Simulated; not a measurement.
Clean, relaxed (110) surface of TaRu, space group Pm-3m (No. 221) (top face towards +c; atoms held fixed, by place in the list: 1, 2, 3, 4):

```yaml
crystal:
  lattice:
    - [3.13981, 0.00000, 0.00000]
    - [0.00000, 4.44036, 0.00000]
    - [0.00000, 0.00000, 23.66054]
  atoms:
    - { symbol: Ta, position: [0.50000, 0.00000, 0.35925] }
    - { symbol: Ru, position: [0.00000, 0.50000, 0.35925] }
    - { symbol: Ta, position: [0.50000, 0.50000, 0.45308] }
    - { symbol: Ru, position: [0.00000, 0.00000, 0.45308] }
    - { symbol: Ta, position: [0.50000, 0.00000, 0.54876] }
    - { symbol: Ru, position: [0.00000, 0.50000, 0.54773] }
    - { symbol: Ta, position: [0.50000, 0.50000, 0.64273] }
    - { symbol: Ru, position: [0.00000, 0.00000, 0.63395] }
```

Computed with an electronic-structure code, DFT PBEsol, scalar-relativistic, plane waves, PAW. Plane waves to 420 eV, a k mesh through Γ of 9×7×1 on the computed 8-atom cell and Gaussian smearing (0.10 eV); no spin polarisation. The cell repeats along c with a dipole correction in the vacuum.

CO is adsorbed on the top face, one adsorbate per 13.9 Å², and relaxed from 3 starting sites (fractions of a and b). The adsorption energy is E(slab + adsorbate) − E(slab) − E(free adsorbate, spin-polarised where open-shell). Heights count from the highest slab atom after relaxation. Δφ is the top face's. Δp counts per cell along +c. Bonded neighbours lie within 1.25 times the sum of covalent radii (1.35 for H) and, on that scale, within 12 % of the closest. With the adsorbate the cell is lengthened along c to keep the vacuum.

```tsv
start	ends at	E_ads (eV)	height (Å)	shortest contact	Δφ (eV)	Δp (e·Å)	whole?
top (Ta) at (0.50, 0.50)	(0.50, 0.50), 1 bonded neighbour (Ta)	-1.81	2.12	C–Ta 2.12 Å	+0.95	-0.070	yes
hollow (Ru-Ta-Ru) at (0.50, 0.83)	(0.50, 0.71), 1 bonded neighbour (Ta)	-1.85	1.91	C–Ta 2.11 Å	+1.18	-0.087	yes
bridge (Ru-Ta) at (0.25, 0.75)	(0.50, 0.71), 1 bonded neighbour (Ta)	-1.85	1.92	C–Ta 2.11 Å	+1.17	-0.086	yes
```


Each end is the local minimum or symmetric point that its start leads to. The slab is only 6.7 Å thick, so the energies aren't converged with thickness.

Wall times, where recorded: PBEsol cell relaxation (2 atoms), 7.7 s on one thread; PBEsol relaxation (5 runs, 2 to 10 atoms), 42 s to 9.4 min each on 1 to 2 threads. They ran on various Arm Neoverse and Intel Xeon processors (where recorded). Launch command of the longest: `dft run input.yaml --threads 2 --pin off --max-ram 5120MiB --backend cpu --events-out ev --progress --plain --runs-dir out`. The times give a sense of scale, and aren't a controlled comparison. Some hosts were shared, and the program was a development build.
